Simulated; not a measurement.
Given:

LaZrNO₂:
Space group I2₁2₁2₁ (No. 24); a = 5.8826 Å, b = 5.8915 Å, c = 8.1785 Å, α = 90.00°, β = 90.00°, γ = 90.00°

```
atom  site  symmetry       x       y       z
----  ----  --------  ------  ------  ------
La      4a       2..  0.2716  0.0000  0.2500
Zr      4b       .2.  0.2500  0.4844  0.0000
N       4c       ..2  0.5000  0.2500  0.0639
O       4a       2..  0.1412  0.5000  0.2500
O       4c       ..2  0.0000  0.2500  0.5593
```
(The calculation used a cell of 10 atoms; values per cell refer to that cell.)

This is the r²SCAN-relaxed structure.

Problem. All from r²SCAN in a plane-wave PAW code, unless another level is named. Predict the Bader charges.

Solution. La +2.04, Zr +2.51, N -1.75, O -1.41 to -1.40 e.

Space group I2_12_12_1. The start of the workflow was typed in or built on a structure type; neither database checked (COD, Materials Project) lists it. Its standing as an ambient phase is unchecked. The cell was relaxed with r²SCAN under the symmetry of its start; whether a distortion lowers the energy is not shown. The run is not spin-polarised. Spin–orbit coupling is left out wherever it is not named.

Potentials: the earlier of the program's two PAW sets. The files were generated under PBE; for other functionals the program regenerates the frozen cores, and for LDA and PBEsol the local potential too.
